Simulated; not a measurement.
A plane-wave DFT run (scalar-relativistic PAW potentials unless the input names others): input and command.

```yaml
crystal:
  lattice:
    - [7.5873053982, 0.0, 0.0]
    - [-3.7936526991, 6.5707992211, 0.0]
    - [0.0, 0.0, 4.2852267428]
  atoms:
    - { symbol: Rb, position: [0.0, 0.0, 0.0] }
    - { symbol: Ba, position: [0.3333333333, 0.6666666667, 0.5] }
    - { symbol: Ba, position: [0.6666666667, 0.3333333333, 0.5] }
basis:
  ecutwfc: 420
kpoints:
  mp_grid: { grid: [1, 1, 1] }
hamiltonian:
  xc: pbe
scf:
  occupations: { method: gaussian, width: 0.1 }
  max_iter: 75
output:
  forces: true
  eigenvalues: true
  stress: true
```

```bash
dft run input.yaml --threads 1 --pin off --max-ram 2560MiB --backend cpu --events-out ev --progress --plain --runs-dir out
```

Abridged log:
```
Basis set: ecut = 420 eV, 4167 PW (Γ), exchange–correlation on 108×108×60 points (8 copies of the dense FFT grid, shifted against one another)
Bands: 19, of which v1, the nominal top of the filled ones, is band 15 counted from 1 (14 counted from 0)
Symmetry: 24 space group operations
k-points: 1
SCF iter   1: F=—  HF=-15166.288063 eV  |F-HF|=—  |Δ(HF+E_count)|=         —  Δρ=2.35e-2  dr2=3.38e0  ethr=1.77e-3  ⟨swp⟩=9.0  Hψ=114  notcnv=0
SCF iter   2: F=—  HF=-15165.983004 eV  |F-HF|=—  |Δ(HF+E_count)|=   3.05e-1  Δρ=7.24e-3  dr2=2.57e-1  ethr=1.77e-3  ⟨swp⟩=3.0  Hψ=45  notcnv=0
SCF iter   3: F=—  HF=-15165.983635 eV  |F-HF|=—  |Δ(HF+E_count)|=   6.31e-4  Δρ=3.86e-3  dr2=9.87e-2  ethr=8.87e-4  ⟨swp⟩=1.0  Hψ=19  notcnv=0
SCF iter   4: F=—  HF=-15165.991944 eV  |F-HF|=—  |Δ(HF+E_count)|=   8.31e-3  Δρ=3.35e-3  dr2=7.30e-2  ethr=3.40e-4  ⟨swp⟩=2.0  Hψ=26  notcnv=0
SCF iter   5: F=—  HF=-15165.990218 eV  |F-HF|=—  |Δ(HF+E_count)|=   1.73e-3  Δρ=1.84e-3  dr2=2.49e-2  ethr=2.52e-4  ⟨swp⟩=1.0  Hψ=19  notcnv=0
SCF iter   6: F=—  HF=-15165.988802 eV  |F-HF|=—  |Δ(HF+E_count)|=   1.42e-3  Δρ=7.07e-4  dr2=3.67e-3  ethr=8.60e-5  ⟨swp⟩=1.0  Hψ=19  notcnv=0
SCF iter   7: F=—  HF=-15165.988565 eV  |F-HF|=—  |Δ(HF+E_count)|=   2.37e-4  Δρ=2.62e-4  dr2=4.86e-4  ethr=1.27e-5  ⟨swp⟩=1.0  Hψ=19  notcnv=0
SCF iter   8: F=—  HF=-15165.988533 eV  |F-HF|=—  |Δ(HF+E_count)|=   3.18e-5  Δρ=5.32e-5  dr2=1.82e-5  ethr=1.68e-6  ⟨swp⟩=2.0  Hψ=20  notcnv=0
SCF iter   9: F=—  HF=-15165.988512 eV  |F-HF|=—  |Δ(HF+E_count)|=   2.06e-5  Δρ=1.51e-5  dr2=4.81e-7  ethr=6.27e-8  ⟨swp⟩=3.0  Hψ=32  notcnv=0
SCF iter  10: F=-15165.988512 eV  HF=-15165.988512 eV  |F-HF|=4.72e-8  |Δ(HF+E_count)|=   4.87e-8  Δρ=4.26e-6  dr2=6.80e-8  ethr=3.45e-10  ⟨swp⟩=4.0  Hψ=73  notcnv=0
SCF 1 converged in 10 iterations: F = -15165.988512 eV  dr2 = 6.80e-8
SCF converged after 10 iterations
Free energy (F): -15165.988512 eV
Harris-Foulkes:  -15165.988512 eV  (|F-HF|=4.72e-8)
Internal energy: -15165.831825 eV  (E = F + TS)
E sigma→0 (E₀):  -15165.910168 eV
Entropy (-TS):   -0.156688 eV (-52.229 meV/atom)
Fermi energy:    4.678884 eV
--- Forces (eV/Å), atoms counted from 1 ---
  atom   1  Rb     0.00000000     0.00000000     0.00000000
  atom   2  Ba     0.00000000     0.00000000     0.00000000
  atom   3  Ba     0.00000000     0.00000000     0.00000000
--- Stress (GPa, compression-positive) ---
       -0.611058       0.000000       0.000000
        0.000000      -0.611058       0.000000
        0.000000       0.000000       1.711082
  P = ⅓ Tr σ = 0.1630 GPa (1.630 kbar)
```

Problem. What is wrong with this input?

Solution. The fault is one k-point for a small cell (kpoints.mp_grid.grid: [6, 6, 12] → [1, 1, 1], the first being the value of the sound run). Setting it back cures it. The run converged all the same, with an energy at zero smearing 20.20 meV/atom below the reference's, pressure 0.16 GPa, largest force 0.000 eV/Å, no gap on the mesh, so convergence alone doesn't show that an input is right. A reference run on usual settings, whose relaxation ended at this geometry, converged, and the end of its own relaxation has pressure 0.01 GPa, largest force 0.000 eV/Å, no gap on the mesh.

Time: 3 s on 1 thread of Intel(R) Xeon(R) Platinum 8259CL CPU @ 2.50GHz (Skylake/Cascade Lake), on a shared host, peak memory 0.4 GiB.